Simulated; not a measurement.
## Is this MoBr6 stable against decomposition?

These are results of an electronic-structure code, DFT PBE, scalar-relativistic, plane waves, PAW, not measurements. All cells share a 420 eV cutoff and Γ-centred k meshes spaced about 0.3 Å⁻¹ or finer (0.25 for metals, 2π included). Spin is collinear in cells that carry moments; the others ran without spin or lost their moments.

The zero of energy is the elements' standard structures at the same level; no fitted shifts are applied. The references include crystalline Br.

These are static total energies at zero pressure. No dispersion correction is applied, so the spacing and binding between layers, chains or molecules are poorly described (MoBr6 P-31m, MoBr3 Pmmn). The reference form of Br is held partly by dispersion forces, which this level lacks. The magnetic state reached may not be the lowest.

The competitors are the elements and 2 reference phases of this chemical system (from databases or known types: MoBr2, MoBr3), relaxed at the same level; other known phases may be missing.

The candidate was reached from: a cell proposed by chemical analogy.

```cif
data_structure
_symmetry_space_group_name_H-M 'P 1'
_symmetry_Int_Tables_number 1
_cell_length_a 6.8726
_cell_length_b 6.8726
_cell_length_c 5.9428
_cell_angle_alpha 90.000
_cell_angle_beta 90.000
_cell_angle_gamma 120.000
_cell_volume 243.09
loop_
_atom_site_label
_atom_site_type_symbol
_atom_site_fract_x
_atom_site_fract_y
_atom_site_fract_z
_atom_site_occupancy
Mo1 Mo 0.00000 0.00000 0.00000 1
Br1 Br 0.29426 0.00000 0.24141 1
Br2 Br 0.00000 0.29426 0.24141 1
Br3 Br 0.70574 0.70574 0.24141 1
Br4 Br 0.00000 0.70574 0.75859 1
Br5 Br 0.29426 0.29426 0.75859 1
Br6 Br 0.70574 0.00000 0.75859 1
```

Q: Where does it stand against these competitors?

A: Stable against them. Its formation energy is -0.423 eV/atom. The lowest competing mixture at this composition is this:

```tsv
phase	space group	source	share of atoms	ΔE_f (eV/atom)
Br	-	element	0.4286	0.000
MoBr3	Pmmn (No. 59)	Materials Project	0.5714	-0.599
```

The mixture lies at -0.342 eV/atom, and the candidate lies 81 meV/atom below it. The candidate matches no cell in the subsets of the Crystallography Open Database and the Materials Project at hand. So it is stable against the phases compared, though an unlisted phase or errors of the functional could undo that. Phonons aren't part of this comparison.
